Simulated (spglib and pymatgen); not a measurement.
Space group R-3m, hexagonal axes (No. 166); a = b = 3.9755 Å, c = 19.8026 Å, α = β = 90.00°, γ = 120.00°

| atom | site | symmetry | x | y | z |
|---|---|---|---|---|---|
| Na | 3a | -3m | 0.0000 | 0.0000 | 0.0000 |
| Y | 3b | -3m | 0.0000 | 0.0000 | 0.5000 |
| S | 6c | 3m | 0.0000 | 0.0000 | 0.2429 |

**Question.** How many optical modes are there at Γ, of which symmetry, and which show in IR and Raman spectra?

**Answer.** Point group -3m, 4 atoms in the primitive cell, 12 modes. Γ = A1g + Eg + 3A2u + 3Eu. Acoustic: A2u + Eu. IR active: 2A2u + 2Eu. Raman active: A1g + Eg. Silent: none. (Labels as in phonopy's character tables, standard setting.)

**Question.** State what symmetry allows for the dielectric, piezoelectric and elastic tensors.

**Answer.** 
- Point group = -3m
- Centre of inversion = yes
- Chiral (Sohncke) group = no
- Spontaneous polarisation = forbidden
- Dielectric tensor = 2 independent; non-zero ε11, ε22, ε33
- Piezoelectric tensor = all zero
- Elastic tensor = 6 independent; non-zero C11, C12, C13, C14, C22, C23, C24, C33, C44, C55, C56, C66

(Cartesian frame: a along x, b in the xy plane; Voigt indices.)

Coordinates from mp-10226 of the Materials Project (computed, not measured). (spglib and pymatgen; tolerance 0.01 Å.)
